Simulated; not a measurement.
A starting guess for Re:

```
CELL_PARAMETERS angstrom
      2.76000     0.00000     0.00000
     -1.38000     2.39023     0.00000
      0.00000     0.00000     4.45740
ATOMIC_POSITIONS crystal
  Re 0.33333 0.66667 0.75000
  Re 0.66667 0.33333 0.25000
```

Question: What pressure does DFT-PBE with PAW potentials find here?

Answer: 6.4 GPa.

Question: Cell and atoms are relaxed under the start's symmetry. What changes?

Answer: The volume grows by 1.7 % and the energy changes by -5 meV/atom; space group P6_3/mmc. Structure at the end of this first relaxation, on a 14×14×8 k-mesh:
```
CELL_PARAMETERS angstrom
      2.77389     0.00000     0.00000
     -1.38695     2.40226     0.00000
      0.00000     0.00000     4.48830
ATOMIC_POSITIONS crystal
  Re 0.33333 0.66667 0.75000
  Re 0.66667 0.33333 0.25000
```

The PBE relaxation kept the symmetry of its start. No spin polarisation was allowed. Spin–orbit coupling is left out wherever it is not named.

Potentials: the earlier of the program's two PAW sets.
